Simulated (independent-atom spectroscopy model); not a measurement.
## Ion backscattering of BaInGe

Material: BaInGe, density 5.504 g/cm³ (from a DFT-relaxed cell). Calculated for a thin film: kinematic factor at the mean atomic weight, Rutherford cross section in the laboratory frame with L'Ecuyer screening, area = atoms × cross section. Energy loss, isotope splitting and nuclear resonances are left out, resolution is ideal, and atoms about as light as the ion give no peak.

Input settings:

```yaml
task: "rbs"
elements: ["Ba", "In", "Ge"]
counts: [1, 1, 1]
density: 5.504   # g/cm^3
ion: "He"
ion_energy: 1.0   # MeV
scattering_angle: 170   # deg
```

Conditions: 1 MeV ⁴He ions, scattering angle 170°.

```tsv
energy (keV)	assignment	relative intensity	kinematic factor	cross section (b/sr)
803	Ge	32.9	0.8033	5.30
871	In	76.8	0.8707	12.4
891	Ba	100.0	0.8907	16.1
```
